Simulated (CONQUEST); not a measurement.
A self-consistent single point of CdS (P6_3mc, 8 atoms in the cell; from Materials Project mp-672, changed as shown) with CONQUEST.

All values come from this method and carry its errors: CONQUEST with PBE, numerical atomic orbitals double-zeta with polarisation (the shipped basis), PseudoDojo norm-conserving potentials made for PBE.

The change in words: lattice scaled by 0.98. Reference geometry (P6_3mc):
```yaml
crystal:
  lattice:
    - [4.16884, 0.00000, 0.00000]
    - [0.00000, 7.22064, 0.00000]
    - [0.00000, 0.00000, 6.77962]
  atoms:
    - { symbol: Cd, position: [0.50000, 0.16667, 0.50022] }
    - { symbol: Cd, position: [0.00000, 0.33333, 0.00022] }
    - { symbol: Cd, position: [0.00000, 0.66667, 0.50022] }
    - { symbol: Cd, position: [0.50000, 0.83333, 0.00022] }
    - { symbol: S, position: [0.50000, 0.16667, 0.87678] }
    - { symbol: S, position: [0.00000, 0.33333, 0.37678] }
    - { symbol: S, position: [0.00000, 0.66667, 0.87678] }
    - { symbol: S, position: [0.50000, 0.83333, 0.37678] }
```

Reference input (self-consistent single point, DFT, PBE, numerical atomic orbitals double-zeta with polarisation (the shipped basis), PseudoDojo norm-conserving potentials made for PBE): basis = DZP; Diag.MPMeshX, Y, Z = 6 4 4; potentials = PseudoDojo norm-conserving PBE; Grid.GridCutoff = 140 Ha; DM.SolutionMethod = diagon; Diag.kT = 0.001837 Ha; Diag.GammaCentred = true; minE.SCTolerance = 1.0e-07; SC.MaxIters = 100; SC.LinearMixingFactor = 0.5; AtomMove.TypeOfRun = static. This run's input differs from it in these lines:

```diff
@@ -30,5 +30,5 @@
 # file: input.coords
-     4.168840000      0.000000000      0.000000000
-     0.000000000      7.220642000      0.000000000
-     0.000000000      0.000000000      6.779620000
+     4.085463000      0.000000000      0.000000000
+     0.000000000      7.076229000      0.000000000
+     0.000000000      0.000000000      6.644028000
 8
```

The program printed (abridged):

```
    PulayMixSC: Starting Pulay mixing, A_up =  0.500 A_dn =  0.500
    PulayMixSC: Spin non-polarised calculation.
          Harris-Foulkes Energy            :      -745.667644321667467 Ha
    PulayMixSC: Pulay iteration     1 residual:              0.14289E-02
          Harris-Foulkes Energy            :      -745.598414912695262 Ha
    PulayMixSC: Pulay iteration     2 residual:              0.60406E-03
          Harris-Foulkes Energy            :      -745.595410716528136 Ha
    PulayMixSC: Pulay iteration     3 residual:              0.27001E-03
          Harris-Foulkes Energy            :      -745.595280415700245 Ha
    PulayMixSC: Pulay iteration     4 residual:              0.11199E-04
          Harris-Foulkes Energy            :      -745.595278947283305 Ha
    PulayMixSC: Pulay iteration     5 residual:              0.38503E-05
          Harris-Foulkes Energy            :      -745.595278822850560 Ha
    PulayMixSC: Pulay iteration     6 residual:              0.41053E-06
          Harris-Foulkes Energy            :      -745.595278820038857 Ha
    PulayMixSC: Pulay iteration     7 residual:              0.51106E-07
    PulayMixSC: Reached SCF tolerance of  0.51106E-07 after      7 iterations
      | Number of electrons      =       104.000089
      |* Harris-Foulkes energy   =      -745.595278820038857 Ha
      |* DFT total energy        =      -745.595278820056137 Ha

    force: Forces on atoms (Ha/A )
    force:  Atom   X              Y              Z
    force:     1  -0.0001055927  -0.0000758702   0.0004958130
    force:     2  -0.0001055927   0.0000758702   0.0004958130
    force:     3  -0.0001055927  -0.0000758702   0.0004958130
    force:     4  -0.0001055927   0.0000758702   0.0004958130
    force:     5  -0.0000008245  -0.0000196898  -0.0000328329
    force:     6  -0.0000008245   0.0000196898  -0.0000328329
    force:     7  -0.0000008245  -0.0000196898  -0.0000328329
    force:     8  -0.0000008245   0.0000196898  -0.0000328329

   [... lines left out ...]
    force: Maximum force :        0.00049581(Ha/A ) on atom         4 in z direction
   [... lines left out ...]
    force: Force Residual:        0.00036346 Ha/A
    force: Total stress:         -6.21592379     0.00000000    -0.00001642 GPa
                             0.00000000    -6.18274015     0.00000000
                             0.00001020    -0.00000000    -6.26937462
    force: Average pressure:      6.22267952 GPa

    get_E_and_F: Change in energy during last step of electronic optimisation:  0.28117E-08
```

The run converged in 7 iterations. CONQUEST prints the stress tensor with tension positive. Against the reference run the free energy rises by 37.2 meV/atom, the pressure goes from 1.96 to 6.22 GPa and the gap on the mesh goes from 1.321 to 1.497 eV.

The program uses no crystal symmetry, so grid and mesh can part values that symmetry would make equal. The atom-centred basis is finite, which shifts total energies, pressures and gaps against plane waves. The structure comes from a collection of computed structures, made at another level of theory; the collection holds predicted forms beside known ones.

Cost on one core: very roughly 50 core-seconds.
